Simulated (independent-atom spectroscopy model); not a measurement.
Simulated without chemical shifts from Dirac-Slater cross sections, dipole angular factors and TPP-2M paths; analyser transmission is flat. The TPP-2M gap parameter is set to 0, which shortens the paths if the solid is an insulator. At this photon energy non-dipole terms are ignored and TPP-2M is extrapolated. Listed are full shells bound by more than 14 eV, with kinetic energy above 150 eV and area above 1 % of the strongest (a doublet is listed only if both partners pass the cuts on binding and kinetic energy, and then whole if its stronger partner passes 1 %); Auger lines and the 2s levels of N, O and F are left out, and shallow levels are bands in real solids. Conditions: photon energy 2984.3 eV, 90° between source and analyser; density 8.215 g/cm³.

Question: Every element of the compound shows at least one peak. Which elements are present, and in what ratio?

```
binding energy (eV)  relative intensity
               26.7                 3.3
               33.6                 1.7
               52.7                 4.0
               57.3                 1.8
               91.3                 3.3
              117.8                 2.5
              196.3                26.9
              206.1                19.5
              359.2                23.1
              412.4                11.3
              506.8                 9.3
              706.8                18.6
              719.9                 9.7
              844.6                17.5
             1559.0                25.7
             1589.0               100.0
             1639.0                68.9
             2024.0                42.8
             2264.0                15.5
             2491.0                 9.0
```

In this model the signal per atom, relative to the largest, is 1.00 for the peak at 1589.0, 0.186 for the peak at 706.8, 0.257 for the peak at 1559.0.

Answer: LuAlFe. Assignments: 26.7 Lu 5p3/2, 33.6 Lu 5p1/2, 52.7 Fe 3p, 57.3 Lu 5s, 91.3 Fe 3s, 117.8 Al 2s, 196.3 Lu 4d5/2, 206.1 Lu 4d3/2, 359.2 Lu 4p3/2, 412.4 Lu 4p1/2, 506.8 Lu 4s, 706.8 Fe 2p3/2, 719.9 Fe 2p1/2, 844.6 Fe 2s, 1559.0 Al 1s, 1589.0 Lu 3d5/2, 1639.0 Lu 3d3/2, 2024.0 Lu 3p3/2, 2264.0 Lu 3p1/2, 2491.0 Lu 3s. Intensity over signal per atom gives Lu 100.0/1.00 ≈ 100, Fe 18.6/0.186 ≈ 100, Al 25.7/0.257 ≈ 100, in the ratio 1 : 1 : 1.
